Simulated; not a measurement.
**Phonons of BiF3-type CmF₃**

Method: PBEsol, scalar-relativistic; collinear spin; PAW, 420 eV, Gaussian smearing of 0.05 eV. The datasets are the program's generated set soft_2.

```xyz
4
Lattice="0.0000 2.8362 2.8362 2.8362 0.0000 2.8362 2.8362 2.8362 0.0000" Properties=species:S:1:pos:R:3 pbc="T T T"
Cm    0.0000    0.0000    0.0000
F     2.8362    2.8362    2.8362
F     1.4181    1.4181    1.4181
F     4.2543    4.2543    4.2543
```

The start was a prototype's sites filled with these elements, not a measured cell.

Moments typed, the run going on from the state of an earlier one (μB, in the order of the atoms): 7.16, 0.0, 0.0, 0.0.

The spin moment ends at 7.00 μB for each cell as shown.

Force constants come from finite displacements in a 2×2×2 supercell (the unit cell's 8×8×8 k-mesh, folded to it); the long-range dipole term is included. Masses typed (u): Cm 247.0. Points in reciprocal vectors of this cell: Γ = (0.000, 0.000, 0.000), X = (0.500, 0.000, 0.500), U = (0.625, 0.250, 0.625), K = (0.375, 0.375, 0.750), L = (0.500, 0.500, 0.500), W = (0.500, 0.250, 0.750).

Frequencies at the named points (cm⁻¹, imaginary ones negative):
```tsv
point	ω (cm⁻¹)
Γ	-19 -19 0 0 0 310 352 352 352 355 355 397
X	-135 -135 88 100 100 261 281 300 300 406 406 411
U	-114 -63 45 98 120 193 273 298 359 362 406 434
K	-114 -63 45 98 120 193 273 298 359 362 406 434
L	42 42 64 64 149 158 297 297 319 399 399 431
W	-61 -61 -53 69 161 161 276 284 360 382 382 442
```

Is the structure dynamically stable along this path, and where does the spectrum end?

No: a branch is imaginary, down to 135i cm⁻¹ at X. The highest frequency is 442 cm⁻¹, at W. Points that don't fit the supercell are interpolated.

 Scalar-relativistic only: spin–orbit splittings of the heavy atoms' levels are missing. Site moments are of spin, integrated over atomic spheres. Only parallel moments were tried, so the real magnetic order may be another.

Cost: the PBEsol phonon run behind this took 3.7 min of wall time on 4 threads (processor not recorded). The program was a development build.
